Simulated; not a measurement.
MoH2:
```
CELL_PARAMETERS angstrom
      2.74014     0.00000     0.00000
     -1.37007     2.37303     0.00000
      0.00000     0.00000    31.00000
ATOMIC_POSITIONS crystal
  H  0.33333 0.66667 0.46367
  Mo 0.00000 0.00000 0.50000
  H  0.66667 0.33333 0.53633
```
The layer is periodic in x and y and isolated along z.

Relaxed with r²SCAN+D4. Special points in fractions of this cell's reciprocal vectors: Γ (0.000, 0.000, 0.000); M (0.500, 0.000, 0.000); K (0.333, 0.333, 0.000).

**Question.** List the band energies nearest the Fermi level at these points for the unnamed program at the r²SCAN+D4 with spin–orbit coupling level (PAW).

**Answer.** In eV from the Fermi level; about four levels below and three above (degenerate sets whole), none deeper than 8.9 eV; … stands for higher levels left out; points with the same levels are listed once.

```tsv
k	below	above
Γ	-1.13 -1.13 -0.95 -0.95	2.16 2.16 2.28 2.28
M	-4.21 -4.21 -3.32 -3.32	0.05 0.05 1.01 1.01
K	-1.73 -1.73 -1.67 -1.67	0.57 0.57 …
```

Space group P-3m1 (1T). The layer was typed in or built on a layer type; whether it exists free-standing was not checked. Symmetry was held in the r²SCAN+D4 relaxation; whether a distortion lowers the energy is not shown. No spin polarisation was allowed.

Potentials: the later of the program's two PAW sets.
